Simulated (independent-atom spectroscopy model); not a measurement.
Simulated: refractive index n = 1 − δ + i β from Henke atomic scattering factors, independent atoms; the tables cover 30 eV to 30 keV.

The intended calculation: Nd₂Zn₅Pb, density 8.084 g/cm³, photon energy 1253.6 eV.

Q: This was typed. What does the program do?

```yaml
formula: NdZn5Pb2
density: 8.084   # g/cm3
photon_energy: 1253.6   # eV
```

A: It runs and returns δ = 6.357e-04, β = 3.483e-04. The atom counts were typed in reverse order, NdZn₅Pb₂ for Nd₂Zn₅Pb. The sound input gives δ = 6.318e-04 and β = 3.854e-04.
